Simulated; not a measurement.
Level of theory: DFT PBE, scalar-relativistic, plane waves, PAW. Settings: cutoff 420 eV, Γ-centred meshes spaced at most about 0.3 Å⁻¹, and about 0.25 Å⁻¹ or finer for metals (2π included), Gaussian smearing. No spin polarisation.

Formation energies are uncorrected and refer to the elements' standard structures at the same level.

Temperature and zero-point effects are left out.

The competitors are the elements and 15 reference phases of this chemical system (from databases or known types, among them Al21Pd8, Al2Pd, Al3Ni, Al3Ni2, Al3Ni5, Al3Pd2, Al3Pd5, Al4Ni3), relaxed at the same level; other known phases may be missing.

Question: Find a crystal containing Al, Ni and Pd that lies within 0.1 eV/atom of the hull of database phases or under it, and is metallic.

Answer: Al4NiPd3, space group Im-3m (No. 229), at -0.782 eV/atom against the elements, with no gap on its mesh. Around Al lie 2 Ni at 2.63 Å, 6 Pd at 2.63 Å and 6 Al at 3.04 Å; Ni is surrounded by 8 Al at 2.63 Å and 6 Pd at 3.04 Å; around Pd lie 8 Al at 2.63 Å, 2 Ni at 3.04 Å and 4 Pd at 3.04 Å.

```
Al Ni Pd
1.0
    -3.03732    3.03732    3.03732
     3.03732   -3.03732    3.03732
     3.03732    3.03732   -3.03732
Al Ni Pd
4 1 3
Cartesian
  1.5187 1.5187 1.5187
  1.5187 -1.5187 1.5187
  -1.5187 1.5187 1.5187
  1.5187 1.5187 -1.5187
  0.0000 0.0000 0.0000
  0.0000 3.0373 0.0000
  3.0373 0.0000 0.0000
  0.0000 0.0000 3.0373
```

The lowest competing mixture:

```
phase       space group             source  share of atoms  ΔE_f (eV/atom)
 AlNi  P4/mmm (No. 123)  Materials Project          0.2500          -0.653
 AlPd   P2_13 (No. 198)  Materials Project          0.7500          -0.901
```

The candidate lies 57 meV/atom above it. The candidate matches no cell in the subsets of the Crystallography Open Database and the Materials Project at hand. It is metastable at best. Whether it is a true minimum wasn't tested by phonons. The answer needn't be unique; the calculation gave this one.
